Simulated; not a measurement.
Be:
```
CELL_PARAMETERS angstrom
      0.00000     1.57392     1.57392
      1.57392     0.00000     1.57392
      1.57392     1.57392     0.00000
ATOMIC_POSITIONS crystal
  Be 0.00000 0.00000 0.00000
```

Relaxed with PBEsol. Special points in fractions of this cell's reciprocal vectors: Γ (0.000, 0.000, 0.000); X (0.500, 0.000, 0.500); U (0.625, 0.250, 0.625); K (0.375, 0.375, 0.750); L (0.500, 0.500, 0.500); W (0.500, 0.250, 0.750).

Q: List the band energies nearest the Fermi level at these points for DFT-PBEsol with PAW potentials.

A: In eV from the Fermi level; about four levels below and three above (degenerate sets whole), none deeper than 8.9 eV; … stands for higher levels left out; points with the same levels are listed once.

```json
[
 {"k": "Γ", "below": "–", "above": "…"},
 {"k": "X", "below": "-2.80", "above": "…"},
 {"k": "U", "below": "-0.96", "above": "…"},
 {"k": "L", "below": "-5.44", "above": "…"}
]
```

Space group Fm-3m (fcc (Cu type)). The start of the workflow was typed in or built on a structure type; neither database checked (COD, Materials Project) lists it. It is not the phase usual at ambient conditions (space group No. 194). Symmetry was held in the PBEsol relaxation; its stability against distortions is not shown here.

Potentials: the earlier of the program's two PAW sets. The files were generated under PBE; for other functionals the program regenerates the frozen cores, and for LDA and PBEsol the local potential too.
